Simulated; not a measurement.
Input file for the program:

Input:
```yaml
crystal:
  lattice:
    - [0.0, 3.9582289265, 3.9582289265]
    - [3.9582289265, 0.0, 3.9582289265]
    - [3.9582289265, 3.9582289265, 0.0]
  atoms:
    - { symbol: Na, position: [0.25, 0.25, 0.25] }
    - { symbol: Na, position: [0.0, 0.0, 0.0] }
    - { symbol: Ag, position: [0.625, 0.125, 0.625] }
    - { symbol: Ag, position: [0.625, 0.625, 0.625] }
    - { symbol: Ag, position: [0.125, 0.625, 0.625] }
    - { symbol: Ag, position: [0.625, 0.625, 0.125] }
kpoints:
  mp_grid: { grid: [9, 9, 9] }
hamiltonian:
  xc: r2scan
  pseudopotentials: { kind: paw }
scf:
  occupations: { method: gaussian, width: 0.1 }
relax:
  f_tol: 0.01
  max_steps: 60
  cell: { stress_tol: 0.008 }
output: { eigenvalues: true }
```

Output (shortened):

```
Pseudopotential: Na, paw, valence charge 9
Pseudopotential: Ag, paw, valence charge 19
Functional definition: r2SCAN
Crystal: 6 atoms, lattice volume = 124.032 Å³
Basis set: ecut = 500 eV, 3143 PW (Γ), exchange–correlation on 180×180×180 points (64 copies of the dense FFT grid, shifted against one another)
Bands: 57, of which v1, the nominal top of the filled ones, is band 47 counted from 1 (46 counted from 0)
Symmetry: 48 space group operations
Space group: Fd-3m (ITA 227), of the structure as read, at distance tolerance 5.0e-5 Å
k-points: 35 of 729
SCF iter   1: F=—  HF=-33393.461981 eV  |F-HF|=—  |Δ(HF+E_count)|=         —  Δρ=9.39e-3  dr2=9.32e-2  dr2_τ=4.98e-3  ethr=1.77e-3  ⟨swp⟩=5.9  Hψ=6487  notcnv=0  defer=64
preconditioner: auto → LDOS
SCF iter   2: F=—  HF=-33393.487880 eV  |F-HF|=—  |Δ(HF+E_count)|=   2.59e-2  Δρ=1.07e-2  dr2=1.11e-1  dr2_τ=5.47e-3  ethr=9.92e-5  ⟨swp⟩=2.0  Hψ=3976  notcnv=0  defer=135
SCF iter   3: F=—  HF=-33393.457102 eV  |F-HF|=—  |Δ(HF+E_count)|=   3.08e-2  Δρ=2.53e-3  dr2=6.98e-3  dr2_τ=3.82e-4  ethr=9.92e-5  ⟨swp⟩=2.0  Hψ=3555  notcnv=0  defer=135
SCF iter   4: F=—  HF=-33393.455072 eV  |F-HF|=—  |Δ(HF+E_count)|=   2.03e-3  Δρ=3.23e-4  dr2=1.49e-4  dr2_τ=2.34e-6  ethr=7.43e-6  ⟨swp⟩=2.0  Hψ=3054  notcnv=0  defer=133
SCF iter   5: F=—  HF=-33393.455086 eV  |F-HF|=—  |Δ(HF+E_count)|=   1.43e-5  Δρ=8.23e-5  dr2=1.39e-5  dr2_τ=4.51e-7  ethr=1.58e-7  ⟨swp⟩=2.0  Hψ=2918  notcnv=0  defer=133
SCF iter   6: F=—  HF=-33393.455214 eV  |F-HF|=—  |Δ(HF+E_count)|=   1.28e-4  Δρ=7.26e-6  dr2=5.85e-8  dr2_τ=5.33e-9  ethr=1.06e-10  ⟨swp⟩=9.5  Hψ=11128  notcnv=0
SCF iter   7: F=-33393.455215 eV  HF=-33393.455215 eV  |F-HF|=2.15e-9  |Δ(HF+E_count)|=   7.64e-8  Δρ=1.25e-6  dr2=1.79e-9  dr2_τ=4.41e-11  ethr=6.23e-11  ⟨swp⟩=2.1  Hψ=6426  notcnv=0
SCF 1 converged in 7 iterations: F = -33393.455215 eV  dr2 = 1.79e-9
relax step   1: F+E_penalty+E_count = -33393.45521452 eV  Δ(F+E_penalty+E_count) = +0.000e0 eV  max|allowed force component| = 1.002e-17 eV/Å  Δτ_max = 0.0000 Å  P = +0.058 GPa  Ω = 124.032 Å³  (7 SCF iters, dr2 threshold 1.00e-7 eV, accepted)
Crystal: 6 atoms, lattice volume = 124.179 Å³
iter 1 solved again at ethr=3.45e-8 eV; its pass at ethr=3.10e-3 eV (dr2=3.24e-5 eV) is discarded
SCF iter   1: F=—  HF=-33393.454838 eV  |F-HF|=—  |Δ(HF+E_count)|=         —  Δρ=1.73e-4  dr2=4.43e-5  dr2_τ=1.39e-4  ethr=3.45e-8  ⟨swp⟩=2.1  Hψ=7560  notcnv=0
preconditioner: auto → LDOS
SCF iter   2: F=—  HF=-33393.455099 eV  |F-HF|=—  |Δ(HF+E_count)|=   2.60e-4  Δρ=3.32e-4  dr2=1.15e-4  dr2_τ=5.38e-6  ethr=3.45e-8  ⟨swp⟩=2.0  Hψ=3630  notcnv=0  recentre
SCF iter   3: F=—  HF=-33393.455077 eV  |F-HF|=—  |Δ(HF+E_count)|=   2.17e-5  Δρ=3.71e-5  dr2=1.43e-6  dr2_τ=7.03e-8  ethr=3.45e-8  ⟨swp⟩=2.0  Hψ=3630  notcnv=0
SCF iter   4: F=—  HF=-33393.455187 eV  |F-HF|=—  |Δ(HF+E_count)|=   1.10e-4  Δρ=1.33e-5  dr2=2.18e-7  dr2_τ=3.24e-9  ethr=1.52e-9  ⟨swp⟩=2.1  Hψ=3585  notcnv=0
SCF iter   5: F=—  HF=-33393.455187 eV  |F-HF|=—  |Δ(HF+E_count)|=   3.98e-8  Δρ=4.63e-6  dr2=2.61e-8  dr2_τ=6.91e-10  ethr=2.31e-10  ⟨swp⟩=2.8  Hψ=3371  notcnv=0
SCF iter   6: F=-33393.455187 eV  HF=-33393.455187 eV  |F-HF|=1.62e-9  |Δ(HF+E_count)|=   5.94e-9  Δρ=1.38e-6  dr2=2.18e-9  dr2_τ=5.59e-11  ethr=8.96e-12  ⟨swp⟩=4.0  Hψ=6171  notcnv=0
SCF 2 converged in 6 iterations: F = -33393.455187 eV  dr2 = 2.18e-9
relax step   2: F+E_penalty+E_count = -33393.45518716 eV  Δ(F+E_penalty+E_count) = +2.735e-5 eV  max|allowed force component| = 2.641e-17 eV/Å  Δτ_max = 0.0000 Å  P = -0.006 GPa  Ω = 124.179 Å³  energy of the carried Pulay correction = -5.106e-5 eV  (6 SCF …
Crystal: 6 atoms, lattice volume = 124.179 Å³
iter 1 solved again at ethr=1.31e-8 eV; its pass at ethr=3.10e-3 eV (dr2=1.23e-5 eV) is discarded
SCF iter   1: F=—  HF=-33393.455138 eV  |F-HF|=—  |Δ(HF+E_count)|=         —  Δρ=4.25e-6  dr2=4.55e-9  dr2_τ=2.49e-8  ethr=1.31e-8  ⟨swp⟩=4.2  Hψ=12501  notcnv=0
preconditioner: auto → LDOS
SCF iter   2: F=—  HF=-33393.455260 eV  |F-HF|=—  |Δ(HF+E_count)|=   1.22e-4  Δρ=1.89e-6  dr2=4.08e-9  dr2_τ=1.57e-10  ethr=4.84e-12  ⟨swp⟩=2.9  Hψ=3967  notcnv=0
SCF iter   3: F=—  HF=-33393.455260 eV  |F-HF|=—  |Δ(HF+E_count)|=  8.73e-10  Δρ=8.32e-7  dr2=6.81e-10  dr2_τ=5.62e-11  ethr=4.34e-12  ⟨swp⟩=2.0  Hψ=3440  notcnv=0
SCF iter   4: F=—  HF=-33393.455260 eV  |F-HF|=—  |Δ(HF+E_count)|=  1.60e-10  Δρ=1.89e-7  dr2=3.35e-11  dr2_τ=2.96e-12  ethr=1.00e-12  ⟨swp⟩=2.0  Hψ=2538  notcnv=0
SCF iter   5: F=-33393.455260 eV  HF=-33393.455260 eV  |F-HF|=0.00e0  |Δ(HF+E_count)|=    0.00e0  Δρ=3.31e-8  dr2=1.06e-12  dr2_τ=4.50e-14  ethr=1.00e-12  ⟨swp⟩=4.6  Hψ=8535  notcnv=0
SCF 3 converged in 5 iterations: F = -33393.455260 eV  dr2 = 1.06e-12
relax step   3: F+E_penalty+E_count = -33393.45526012 eV  Δ(F+E_penalty+E_count) = -7.296e-5 eV  max|allowed force component| = 2.554e-17 eV/Å  Δτ_max = 0.0000 Å  P = -0.006 GPa  Ω = 124.179 Å³  stress off target by 6.00e-3 GPa  SCF on the basis re-selected …
basis re-selected at this cell: Δ(F+E_penalty+E_count) = -7.296e-5 eV, ΔP = +0.000 GPa vs the last step
the relaxation is at rest under the 48 symmetry operations that the run kept from its start: a minimum is not shown …
SCF converged after 5 iterations
Stability not checked: this state was not tested for a lower state beside it, because too few of the mixer's solves of this state at the end of the SCF gave a …
Free energy (F): -33393.455260 eV
Harris-Foulkes:  -33393.455260 eV  (|F-HF|=0.00e0)
Internal energy: -33393.447074 eV  (E = F + TS)
E sigma→0 (E₀):  -33393.451167 eV
Entropy (-TS):   -0.008186 eV (-1.364 meV/atom)
Fermi energy:    10.699827 eV
--- Per-component energies (eV) ---
  E_band       = -1860.492201
  E_kinetic    = 2354.305420
  E_local      = -14339.234262  (includes V_loc(G=0)·N_el)
  E_nonlocal   = 554.312232
  E_hartree    = 6230.041707
  E_xc         = -786.844236
  E_vxc        = -1163.661207  (∫ρ·V_xc dr)
  E_paw        = -16223.493814  (= ΣΔE_a)
  E_vpaw       = -1813.359827  (= ΣTr[D̂ρ^β])
  E_aug_tail   = 0.000239  (compensation charges beyond the density's cutoff)
  E_vtau       = 87.061924  (kinetic-family band-sum trace: ∫τ·v_τ [+ j·A + Jᵃ·Aᵃ] dr)
  E_ewald      = -11180.444583
  E_core_change = -2.089778  (= ΣΔE_core)
  E_smearing   = -0.008186  (= −TS)
  E_closure    = 0.000000  (closes the sum)
  Σ components = -33393.455260   (vs F -33393.455260, Δ=0.00e0)
  [band-id]    e_kinetic+e_local+e_nonlocal+2·e_hartree+e_vxc+e_vpaw+e_augmentation_tail+e_vtau = -1860.492067   (vs E_band -1860.492201, Δ=1.34e-4)
--- Forces (eV/Å), atoms counted from 1 ---
  atom   1  Na     0.00000000     0.00000000     0.00000000
  atom   2  Na     0.00000000     0.00000000     0.00000000
  atom   3  Ag     0.00000000     0.00000000     0.00000000
  atom   4  Ag     0.00000000     0.00000000     0.00000000
  atom   5  Ag     0.00000000     0.00000000     0.00000000
  atom   6  Ag     0.00000000     0.00000000     0.00000000
  max |Σ_I F_I| component: 9.25e-18 eV/Å
--- Stress (GPa, compression-positive) ---
       -0.006000       0.000000       0.000000
        0.000000      -0.006000       0.000000
        0.000000       0.000000      -0.006000
  P = ⅓ Tr σ = -0.0060 GPa (-0.060 kbar)
--- Band table (eV; the first three rows and the last of 35) ---
  k-point 0: bands = ["-84.0613", "-84.0422", "-84.0422", "-84.0422", "-46.7962", "-46.7056", "-46.7056", "-46.7056", "-46.6793", "-46.6793", "-46.6098", "-46.6098", "-46.6098", "-46.5828", "-46.5828", "-46.5828", "-44.1580", "-44.1544", "-14.5902", …
  k-point 1: bands = ["-84.0608", "-84.0426", "-84.0422", "-84.0422", "-46.7923", "-46.7044", "-46.7039", "-46.7039", "-46.6784", "-46.6784", "-46.6117", "-46.6117", "-46.6098", "-46.5880", "-46.5836", "-46.5836", "-44.1580", "-44.1544", "-14.5904", …
  k-point 2: bands = ["-84.0596", "-84.0438", "-84.0422", "-84.0422", "-46.7819", "-46.7003", "-46.6997", "-46.6997", "-46.6749", "-46.6749", "-46.6177", "-46.6177", "-46.6098", "-46.6028", "-46.5853", "-46.5853", "-44.1577", "-44.1547", "-14.5911", …
  k-point 34: bands = ["-84.0530", "-84.0505", "-84.0422", "-84.0422", "-46.7280", "-46.7101", "-46.6811", "-46.6756", "-46.6616", "-46.6584", "-46.6450", "-46.6434", "-46.6283", "-46.6200", "-46.6021", "-46.5980", "-44.1564", "-44.1559", "-14.5955", …
--- Relaxed structure (2 steps of the walk, 2 accepted, 1 SCFs on fresh bases) ---
  F+E_penalty+E_count = -33393.45526012 eV   max|allowed force component| = 2.554e-17 eV/Å   (the final SCF, on the basis selected at the relaxed cell)
  cell:  # Å, volume = 124.1792 Å³
    - [0.0, 3.959797482070038, 3.959797482070038]
    - [3.959797482070038, 0.0, 3.959797482070038]
    - [3.959797482070038, 3.959797482070038, 0.0]
  atoms:
    - { symbol: Na, position: [0.25, 0.25, 0.25] }
    - { symbol: Na, position: [0.0, 0.0, 0.0] }
    - { symbol: Ag, position: [0.6250000000000001, 0.12499999999999989, 0.625] }
    - { symbol: Ag, position: [0.6250000000000001, 0.6250000000000001, 0.6250000000000001] }
    - { symbol: Ag, position: [0.12499999999999989, 0.6250000000000001, 0.625] }
    - { symbol: Ag, position: [0.6250000000000001, 0.6250000000000001, 0.12499999999999989] }
```

Cost: very roughly 40 core-seconds on shared cores.

The first step of the workflow began from a Materials Project structure, measured or hypothetical; the Crystallography Open Database files this formula in space group No. 227, but the cells were not matched. Its standing as an ambient phase is unchecked. The r²SCAN relaxation kept the symmetry of its start; whether a distortion lowers the energy is not shown. The run is not spin-polarised. Spin–orbit coupling is left out wherever it is not named.

Potentials: the later of the program's two PAW sets.

The program is a plane-wave DFT code.
